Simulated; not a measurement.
Relaxed-ion elastic tensor of AlB$_{2}$ in space group P6/mmm (No. 191; Al on 1a, B on 2d) in GPa (Voigt order), plane-wave PAW r²SCAN; density 3.18 g/cm³, 8.45 Å³ per atom.

```
 590  95.1   4.7   0.0   0.0   0.0
95.1   590   4.7   0.0   0.0   0.0
 4.7   4.7   407   0.0   0.0   0.0
 0.0   0.0   0.0  44.0   0.0   0.0
 0.0   0.0   0.0   0.0  44.0   0.0
 0.0   0.0   0.0   0.0   0.0   247
```

Question: Is the crystal mechanically stable?

Answer: Yes: the smallest eigenvalue of C is 44.0 GPa.

Question: Work out the Voigt, Reuss and Hill averages.

Answer: K_V = 199, K_R = 188, K_H = 194; G_V = 166, G_R = 86.4, G_H = 126 GPa.

Question: Give Young's modulus, Poisson's ratio, Pugh's ratio and the universal anisotropy index.

Answer: E = 9KG/(3K + G) = 311 GPa; ν = 0.23; K/G = 1.54 (brittle by the Pugh limit of 1.75); A_U = 5G_V/G_R + K_V/K_R − 6 = 4.66.

Question: Estimate the sound speeds and the Debye temperature.

Answer: v_l = √((K + 4G/3)/ρ) = 10700 m/s, v_t = √(G/ρ) = 6290 m/s, mean 6970 m/s; Θ = (h/k)(3n/4πV)^(1/3) v_m = 1020 K.

Question: Solve the Christoffel equation for the three sound speeds along x, y, z.

Answer: Eigenvalues of C_ijkl n_j n_l equal ρv². In km/s, slowest first: x 3.72, 8.81, 13.61; y 3.72, 8.81, 13.61; z 3.72, 3.72, 11.31.

Question: How much does each axis shrink under pressure?

Answer: Linear compressibilities β_i = Σ_j S_ij (j = 1 to 3): x 1.4, y 1.4, z 2.4 per TPa.

Symmetry was held in the r²SCAN relaxation; of distortions, only those at the zone centre were tested. As this level gives no gap, shear constants depend on the k-mesh and smearing (Fermi–Dirac, 0.1 eV here). On the denser mesh and wider smearing of the elastic run this cell carries a stress of 0.7 GPa.

Potentials: the later of the program's two PAW sets.
